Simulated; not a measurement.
AlPt3N:
Space group Pm-3m (No. 221); a = b = c = 4.134 Å, α = β = γ = 90.00°

```tsv
atom	site	symmetry	x	y	z
Al	1a	m-3m	0.0000	0.0000	0.0000
Pt	3c	4/mm.m	0.0000	0.5000	0.5000
N	1b	m-3m	0.5000	0.5000	0.5000
```

Relaxed with PBEsol.

Task: Decompose the optical modes at the zone centre into irreducible representations, and say which are infrared and Raman allowed.

Result: Point group m-3m: Γ_opt = 3T1u + T2u. Infrared: T1u. Raman: none.

Task: Assign frequencies (DFPT, DFT-PBEsol with PAW potentials).

Result: T1u 132i, T2u 97i, T1u 70, T1u 330 cm⁻¹.

The start of the workflow was typed in or built on a structure type; neither database checked (COD, Materials Project) lists it. Its standing as an ambient phase is unchecked. The cell was relaxed with PBEsol under the symmetry of its start. At this level the phase is dynamically unstable (imaginary phonons). No spin polarisation was allowed. The volume moved by 18 % from the start of the relaxation. Its formation energy is positive at this level, so the cell may be metastable or incomplete. As this level gives no gap, phonon frequencies hold no LO–TO term and depend on the k-mesh and smearing (Fermi–Dirac, 0.1 eV here). Scalar-relativistic: spin–orbit coupling is off unless named, which matters more the heavier the elements.

Potentials: the earlier of the program's two PAW sets. The files were generated under PBE; for other functionals the program regenerates the frozen cores, and for LDA and PBEsol the local potential too.
